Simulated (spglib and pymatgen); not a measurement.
Li2NiO2: trigonal, a = 3.0900 Å, b = 3.0900 Å, c = 4.9887 Å, α = 90.00°, β = 90.00°, γ = 120.00°.

**Question.** Compute d for (3 -1 0) and (212) and their interplanar angle.

**Answer.** d(3 -1 0) = 1.011 Å, d(212) = 0.937 Å, angle between normals 43.3°; both lie in the zone [-2 -6 5].

**Question.** Compute d for (021) and (-2 1 3) and their interplanar angle.

**Answer.** d(021) = 1.292 Å, d(-2 1 3) = 1.132 Å, angle between normals 79.8°; both lie in the zone [5 -2 4].

**Question.** Compute d for (3 -2 -1) and (1 3 -1) and their interplanar angle.

**Answer.** d(3 -2 -1) = 0.991 Å, d(1 3 -1) = 0.734 Å, angle between normals 85.4°; both lie in the zone [5 2 11].

The structure is the DFT-relaxed one (GGA, GGA+U or r2SCAN) of Materials Project entry mp-19308. Analysis: spglib and pymatgen, 0.01 Å.
